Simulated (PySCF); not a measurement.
## What different calculations give for CH6Ti (SMILES [CH3][TiH3])

| quantity | value | level | conditions |
|---|---|---|---|
| dipole moment | 1.18 D | PBE/def2-TZVPD, PySCF | [1] |
| dipole moment | 1.09 D | ωB97X/def2-TZVPD, PySCF | [1] |
| highest occupied level | -6.99 eV | PBE/def2-TZVPD, PySCF | [1] |
| highest occupied level | -10.83 eV | ωB97X/def2-TZVPD, PySCF | [1] |
| mean static polarisability | 63.2 bohr³ | PBE/def2-TZVPD, PySCF | [1] |
| mean static polarisability | 61.4 bohr³ | ωB97X/def2-TZVPD, PySCF | [1] |
| orbital gap | 3.14 eV | PBE/def2-TZVPD, PySCF | [1] |
| orbital gap | 10.58 eV | ωB97X/def2-TZVPD, PySCF | [1] |

[1] gas phase, singlet, geometry B3LYP-D3(BJ)/def2-TZVP (a C3v structure that is not an energy minimum).

Levels differ between rows, so values are not all on one footing.
